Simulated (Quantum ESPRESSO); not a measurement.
```xyz
4
Lattice="1.9106 1.1031 6.2570 -1.9106 1.1031 6.2570 0.0000 -2.2061 6.2570" Properties=species:S:1:pos:R:3 pbc="T T T"
Ba     0.0000     0.0000     0.0000
Sr     0.0000     0.0000     9.3855
O      0.0000     0.0000    14.1814
O      0.0000     0.0000     4.5896
```
The cell comes from the Materials Project (a computed structure). It is BaSrO2 in R-3m; whether this form has been observed was not checked. Stability against distortions was not tested.

A lattice sum over point charges, one formal value an element (Ba +2, Sr +2, O -2), with no Sternheimer factor, costs far less than a self-consistent run. Taken along the main axis of each site's self-consistent tensor, it gives:

| site | V along that axis, point charges (a.u.) |
|---|---|
| Ba (atom 1) | -0.010 |
| Sr (atom 2) | 0.010 |

### Question
How do the values of a PBE PAW density (pw.x of a modified build of Quantum ESPRESSO, JTH datasets) with the all-electron reconstruction of Petrilli and co-workers compare?

### Answer
| site | Vzz, PAW (a.u.) | PAW over point charges |
|---|---|---|
| Ba | -0.640 | 67 |
| Sr | 0.270 | 27 |
  Cores are frozen. Ba, Sr had no test against all-electron runs. Spin–orbit coupling is left out, a limit on Ba.
